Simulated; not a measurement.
Question: YB2 in space group P6/mmm (No. 191; Y on 1a, B on 2d) is relaxed with plane-wave PAW PBE. What lattice parameters of the conventional cell result?

Answer: a = 3.297 Å, c = 3.856 Å.

Question: Is it a metal or does it have a gap at this level?

Answer: No gap at this level.

The workflow started from an entry of the Crystallography Open Database (COD). Whether it is the stable phase at ambient conditions was not checked. Symmetry was held in the PBE relaxation; its stability against distortions is not shown here. No spin polarisation was allowed. Scalar-relativistic: spin–orbit coupling is off unless named, which matters more the heavier the elements.

Potentials: the later of the program's two PAW sets.
